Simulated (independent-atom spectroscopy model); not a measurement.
# PrCrO₃: calculated X-ray and electron spectroscopy data

Density 6.796 g/cm³ (from a cell in the Crystallography Open Database); formula mass 241 g/mol; mass fractions Pr 58.5 %, Cr 21.6 %, O 19.9 %.

**X-ray optical constants.** Computed refractive index n = 1 − δ + iβ (Henke tables, independent atoms, no near-edge structure). The attenuation length counts photoabsorption alone, and no critical angle is given where β exceeds 0.3 δ.

```
hν (eV)          δ          β  attenuation length (μm)  critical angle (°)
  91.84  5.020e-02  2.478e-02                   0.0433                   –
    105  3.112e-02  1.674e-02                   0.0561                   –
    383  4.496e-03  1.106e-03                    0.233                5.43
  676.8  1.625e-03  7.832e-04                    0.186                   –
   1370  5.555e-04  2.176e-04                    0.331                   –
 1486.7  4.885e-04  1.804e-04                    0.368                   –
 6930.3  2.422e-05  3.986e-06                     3.57               0.399
   7930  1.941e-05  2.495e-06                     4.99               0.357
```

The total electron density is 1.82 per Å³.

**X-ray fluorescence.** Calculated with the Sherman equation for a thick sample under monochromatic light: primary fluorescence only, ideal detector. Only a fixed set of main lines is modelled (Kα, Kβ; from Sc Lℓ, Lη, Lα, Lβ1-4,6,15, Lγ1-3; from Gd Mα and Mβ, which are rough), and Siegbahn partners within 80 eV are merged at their weighted mean. Lines under 1 keV or 0.3 % are left out.

Conditions: 22.163 keV photons, incidence 45°, take-off 45° from the surface.

```
energy (keV)  assignment  relative intensity  depth (μm)
       4.453       Pr Lℓ                 2.1         3.5
       4.929       Pr Lη                 1.1         4.5
       5.031    Pr Lα1,2                69.3         4.7
       5.412    Cr Kα1,2               100.0         5.6
       5.489      Pr Lβ1                51.2         5.8
       5.497      Pr Lβ4                12.2         5.8
       5.593      Pr Lβ3                19.2         6.1
       5.660      Pr Lβ6                0.82         6.2
       5.851   Pr Lβ2,15                16.1         6.7
       5.947    Cr Kβ1,3                16.0         7.0
       6.327      Pr Lγ1                 3.9         2.6
       6.610    Pr Lγ2,3                 2.9         2.3
```

The depth is the 1/e sampling depth of each line in this geometry.

**Photoelectron survey.** Peak areas are calculated for a homogeneous solid (computed cross sections, dipole angular factors, TPP-2M paths, tabulated binding energies of the elements, no chemical shifts). The TPP-2M gap parameter is set to 0, which shortens the paths if the solid is an insulator. At this photon energy non-dipole terms are ignored and TPP-2M is extrapolated. Listed are full shells bound by more than 14 eV, with kinetic energy above 150 eV and area above 1 % of the strongest (a doublet is listed only if both partners pass the cuts on binding and kinetic energy, and then whole if its stronger partner passes 1 %); Auger lines and the 2s levels of N, O and F are left out, and shallow levels are bands in real solids.

Conditions: photon energy 9251.7 eV, 54.7° between source and analyser.

Peaks as binding energy (eV) (assignment, relative intensity): 22.3 (Pr 5p, 1.8), 37.4 (Pr 5s, 1.0), 74.1 (Cr 3s, 1.3), 115.1 (Pr 4d, 4.3), 217.6 (Pr 4p3/2, 7.7), 236.3 (Pr 4p1/2, 4.5), 304.5 (Pr 4s, 5.6), 532.0 (O 1s, 5.0), 574.1 (Cr 2p3/2, 2.9), 583.8 (Cr 2p1/2, 1.5), 696.0 (Cr 2s, 8.7), 928.8 (Pr 3d5/2, 12.0), 948.3 (Pr 3d3/2, 8.8), 1242.0 (Pr 3p3/2, 33.2), 1337.0 (Pr 3p1/2, 19.3), 1511.0 (Pr 3s, 21.0), 5964.0 (Pr 2p3/2, 100.0), 5989.0 (Cr 1s, 54.5), 6440.0 (Pr 2p1/2, 52.6), 6835.0 (Pr 2s, 35.3).
